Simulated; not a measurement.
# Data sheet: TaN (DFT)

TaN:
```
TaN
1.0
    5.23314     0.00000     0.00000
   -2.61657     4.53203     0.00000
    0.00000     0.00000     2.90921
Ta N
3 3
Direct
  0.00000   0.00000   0.00000
  0.33333   0.66667   0.50000
  0.66667   0.33333   0.50000
  0.50000   0.00000   0.00000
  0.50000   0.50000   0.00000
  0.00000   0.50000   0.00000
```

Space group P6/mmm (No. 191); conventional cell a = 5.233 Å, b = 5.233 Å, c = 2.909 Å, α = 90.00°, β = 90.00°, γ = 120.00°.

Method: plane-wave PAW r²SCAN. Structure relaxed to zero pressure with the same functional. Other levels are named where they apply.

**Cell and energy**

| Item | Value |
|---|---|
| Volume per atom | 11.50 Å³ |
| Density | 14.08 g/cm³ |
| Formation energy from the elements (no fitted shifts) | -0.88 eV/atom |

**Electronic structure**

| Property | Result |
|---|---|
| Electronic character | metallic (no gap) |
| Density of states at the Fermi level | 0.09 states/eV per atom (mean over ±0.08 eV) |
| Gap with spin–orbit coupling | none (metallic) |

**Mechanics**

| Item | Result |
|---|---|
| Bulk modulus (Birch–Murnaghan fit) | 299 GPa |
| Pressure derivative B′ | 4.2 |
| Elastic constants (relaxed ions, GPa) | C11 = 410, C12 = 218, C13 = 211, C33 = 793, C44 = 197 |
| Mechanical stability | stable (all eigenvalues of C positive) |
| Hill bulk and shear moduli | 310 and 152 GPa |
| Young's modulus | 391 GPa |
| Poisson's ratio | 0.29 |
| Debye temperature from the elastic constants | 483 K |

**Phonons**

| Item | Value |
|---|---|
| Highest zone-centre frequency | 922 cm⁻¹ |
| Zone-centre stability | unstable, softest mode 545i cm⁻¹ |

**Charges**

| Quantity | Result |
|---|---|
| Bader charges | Ta +0.76 to +2.25, N -1.75 e |

The workflow started from an entry of the Crystallography Open Database (COD), which files this formula under 5 space groups. The cell is an older, idealised description of hexagonal ε-TaN, the phase usual at ambient conditions: symmetry holds the nitrogen atoms at sites that they leave in the real crystal. The unstable zone-centre mode shows that this structure is a saddle point, not a minimum. Symmetry was held in the r²SCAN relaxation. The run is not spin-polarised. As this level gives no gap, shear constants depend on the k-mesh and smearing (Fermi–Dirac, 0.1 eV here). As this level gives no gap, phonon frequencies hold no LO–TO term and depend on the k-mesh and smearing (Fermi–Dirac, 0.1 eV here). The references are the lowest solids computed at this level, not always the standard phases (solids in place of the gases). Scalar-relativistic: spin–orbit coupling is off unless named, which matters more the heavier the elements.

Potentials: the earlier of the program's two PAW sets. The files were generated under PBE; for other functionals the program regenerates the frozen cores, and for LDA and PBEsol the local potential too.
